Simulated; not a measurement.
The numbers come from plane-wave PAW DFT: r2SCAN, no spin polarisation, 500 eV, 6×6×6 Γ-centred k points, fermi-dirac occupations (width 0.0114 eV). Nothing was relaxed.

Computed maps in the lattice plane spanned by b (left to right, 4.51 Å, 14 points from zero) and c (bottom to top, 4.51 Å, 14 points from zero), 90° apart, at height 0.500 along a. The fields are smooth PAW ones with compensation charges, not the true ones near nuclei.

Valence density. Digits on a logarithmic scale: 0 up to 0.03 e/Å³, each further digit a factor of 1.6, 9 from 1.3 e/Å³ up:
```
00025899985200
00013689863100
22112456542112
55322466642235
98644799974468
99856999996589
99966999996699
99856999996589
98644799974468
55322466642235
22112456542112
00013689863100
00025899985200
00025999995200
```

ELF. Ten even steps from '0' (0.00) to '9' (0.86):
```
00016998996100
00003799973000
11000122210001
76300022200036
99710799970179
89922999992299
48922998992298
89922999992299
99710799970179
76300022200036
11000122210001
00003799973000
00016998996100
00017984897100
```

Question: The cell is CsCaF3. Which atoms lie within 0.2 Å of this plane, and where (fractions of b and c)?

Answer: F at (0.00, 0.50), F at (0.50, 0.00), Ca at (0.50, 0.50). The whole cell:
```
F Cs Ca
1.0
     4.51350    0.00000    0.00000
     0.00000    4.51350    0.00000
     0.00000    0.00000    4.51350
F Cs Ca
3 1 1
Direct
  0.00000 0.50000 0.50000
  0.50000 0.00000 0.50000
  0.50000 0.50000 0.00000
  0.00000 0.00000 0.00000
  0.50000 0.50000 0.50000
```

Origin: a known structure type with other elements, at an estimated volume, so it need not be a known compound.

Time and hardware: the run behind this (5 atoms in its input) took 46 s of wall time on one thread of Arm Neoverse V1, with a peak memory of 0.6 GiB. Launch command: `dft run input.yaml --threads 1 --pin off --max-ram 2560MiB --backend cpu --events-out ev --progress --plain --runs-dir out`. The host was shared, so the time is rough. The program was a development build.
